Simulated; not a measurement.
Ba2TlH7O7: ¹³⁵Ba nuclear quadrupole resonance

Cell: a computed structure from the Materials Project (it need not be an observed phase), taken as it stands.

Space group C2/c (No. 15); a = 12.0482, b = 6.6186, c = 10.6596 Å, β = 98.69°.

| site | Wyckoff | site symmetry | x | y | z |
| --- | --- | --- | --- | --- | --- |
| Ba | 8f | 1 | 0.6195 | 0.1881 | 0.1289 |
| Tl | 4c | -1 | 0.2500 | 0.2500 | 0.0000 |
| H7 | 8f | 1 | 0.1067 | 0.0143 | 0.3819 |
| H8 | 8f | 1 | 0.6282 | 0.9426 | 0.3517 |
| H9 | 8f | 1 | 0.6430 | 0.6750 | 0.2048 |
| H19 | 4e | 2 | 0.5000 | 0.6299 | 0.2500 |
| O21 | 8f | 1 | 0.5960 | 0.0513 | 0.3978 |
| O22 | 8f | 1 | 0.1676 | 0.0446 | 0.4546 |
| O24 | 8f | 1 | 0.6907 | 0.7928 | 0.1974 |
| O33 | 4e | 2 | 0.5000 | 0.4832 | 0.2500 |

One atom of each set is listed; the run and its k-mesh use a cell of 34 atoms with edges of 6.87, 6.87, 10.66 Å.

The numbers come from a DFT calculation (r2SCAN, plane waves and PAW, scalar-relativistic, 500 eV cutoff, Γ-centred 4×4×2 k-points, Fermi–Dirac smearing 0.02 eV).

¹³⁵Ba: I = 3/2, Q = 153.0 mb (year-2017 value). Static lattice, zero field.

(1) Predict the zero-field ¹³⁵Ba lines of each site.

(2) And for Ba-137 (I = 3/2, Q = 236.0 mb) on Ba?

Results:

(1) For I = 3/2 there is one line, ν = (|C_Q|/2)(1 + η²/3)^½.

| site | atoms | V_zz (10²¹ V/m²) | C_Q (MHz) | η | line frequencies (MHz) |
| --- | --- | --- | --- | --- | --- |
| Ba | 4 | -4.20 | -15.5 | 0.59 | 8.20 |

(2) C_Q scales with Q to -24.0 MHz, with lines at 12.6 MHz.

The largest force is 0.6 eV/Å, so the atoms aren't at the calculated equilibrium and relaxing them would move these values. Without spin–orbit coupling (the program notes it for Ba) the gradients can shift by some per cent, and by up to a factor of two, as the program warns.

Timing: the run behind this (34 atoms in its input) took 2.2 min (wall time) on one thread of Arm Neoverse V2. Launch command: `dft run input.yaml --threads 1 --pin off --max-ram 2560MiB --backend cpu --events-out ev --progress --plain --runs-dir out`. The host was shared, and the program was a development build.
